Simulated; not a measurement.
Crystals of one structure type (zinc blende), relaxed and computed with DFT-PBE with PAW potentials.

| crystal | a (Å) | gap (eV) | ΔH_f (eV/atom) |
|---|---|---|---|
| BN | 3.625 | 4.46 | -1.17 |
| BP | 4.548 | 1.25 | -0.43 |
| BAs | 4.809 | 1.20 | -0.03 |
| BiB | 5.521 | 0.16 | 0.80 |

Constructed cells (a structure type filled with these elements, in neither database checked): BiB, zinc blende. All cells were relaxed under the symmetry of their starts (and spin orders); stability against distortions was not tested throughout. Scalar-relativistic: spin–orbit coupling is off unless named, which matters more the heavier the elements.

Potentials: the later of the program's two PAW sets.

Formation energies count from the lowest solids of the elements computed at the same level, not from gases.
